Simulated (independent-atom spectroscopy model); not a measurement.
# X-ray reflectivity of Si₃N₄ / NbN / In₂O₃ / SrTiO₃

Model calculation of the specular X-ray reflectivity by Parratt recursion with Névot-Croce roughness and Henke factors; no beam divergence or background; θ is the grazing angle of incidence, not 2θ. Photon energy 8047.8 eV; layers from the top.

| layer | density (g/cm³) | thickness (nm) | roughness of its top (nm) |
| --- | --- | --- | --- |
| Si₃N₄ | 3.1 | 2.78 | 0.62 |
| NbN | 8.33 | 6.04 | 0.89 |
| In₂O₃ | 6.35 | 35.5 | 0.97 |
| SrTiO₃ | 5.12 | substrate | 0.49 |

```csv
θ (°),log₁₀ R
0.07,-0.01
0.09,-0.01
0.11,-0.01
0.13,-0.01
0.15,-0.01
0.17,-0.02
0.19,-0.02
0.21,-0.02
0.23,-0.03
0.25,-0.03
0.27,-0.04
0.29,-0.05
0.31,-0.06
0.33,-0.10
0.35,-0.19
0.37,-0.32
0.39,-0.46
0.41,-0.62
0.43,-0.71
0.45,-0.87
0.47,-1.07
0.49,-1.18
0.51,-1.29
0.53,-1.52
0.55,-1.77
0.57,-1.89
0.59,-2.00
0.61,-2.26
0.63,-2.69
0.65,-2.95
0.67,-2.97
0.69,-3.19
0.71,-3.86
0.73,-5.68
0.75,-4.28
0.77,-4.45
0.79,-5.34
0.81,-4.27
0.83,-3.98
0.85,-4.13
```

The reflectivity stays below one half from 0.37° on. Away from its ends the grid shows 2 minima deeper than 0.02 in log₁₀ R, and log₁₀ R is -4.1 at 0.85°.
